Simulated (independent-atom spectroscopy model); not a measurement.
**Microprobe k-ratios of B₄CCl₆O**

Material: B₄CCl₆O, density 1.732 g/cm³ (from a cell in the Crystallography Open Database). Simulated microprobe data: single-scattering Monte Carlo (8000 tracks, Dirac elastic cross sections, Joy-Luo stopping), k-ratios against notional pure-element standards, absorption on the way out, no fluorescence or Coster-Kronig feeding. H to Be give no line. Absorption of lines under 1 keV comes from tables that are poor there, so their k-ratios are uncertain by tens of per cent; lines near an edge of the matrix are ill-defined too.

Input settings:

```yaml
task: "epma"
elements: ["B", "C", "Cl", "O"]
counts: [4, 1, 6, 1]
density: 1.732   # g/cm^3
beam_energy: 15.0   # keV
take_off_angle: 52.5   # deg
```

Beam 15 keV at normal incidence, take-off angle 52.5°.

```tsv
line	mass share (%)	k-ratio	k / mass fraction	escaping fraction	mean depth (nm)
B Kα	15.2	0.115	0.76	0.23	1200
C Kα	4.2	0.00300	0.07	0.03	1200
Cl Kα	74.9	0.719	0.96	0.96	1000
O Kα	5.6	0.0133	0.24	0.15	1200
```

Run: 0.76 s of CPU time on 1 thread of Intel(R) Xeon(R) Processor @ 2.60GHz (shared host), peak memory 0.87 GiB. The time includes the standards where they had not yet been cached.
